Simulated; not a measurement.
SnO$_{2}$ (rutile), relaxed and computed with several functionals (plane waves, PAW).

```json
[
 {"functional": "PBE", "a (Å)": "4.828", "c (Å)": "3.238", "V (Å³/atom)": "12.58", "gap (eV)": "0.68", "ΔH_f (eV/atom)": "-1.60", "B₀ by P(V) fit (GPa)": "165", "electron conductivity mass (mₑ)": "0.17"},
 {"functional": "LDA", "a (Å)": "4.723", "c (Å)": "3.190", "V (Å³/atom)": "11.86", "gap (eV)": "1.16", "ΔH_f (eV/atom)": "-1.79", "B₀ by P(V) fit (GPa)": "202", "electron conductivity mass (mₑ)": "0.20"},
 {"functional": "r²SCAN", "a (Å)": "4.760", "c (Å)": "3.201", "V (Å³/atom)": "12.09", "gap (eV)": "1.77", "ΔH_f (eV/atom)": "-1.84", "B₀ by P(V) fit (GPa)": "201", "electron conductivity mass (mₑ)": "0.22"}
]
```

All cells were relaxed under the symmetry of their starts (and spin orders); stability against distortions was not tested throughout. Spin–orbit coupling is left out wherever it is not named.

Potentials: the later of the program's two PAW sets.

The program is a plane-wave DFT code.

Formation energies count from the lowest solids of the elements computed at the same level, not from gases.
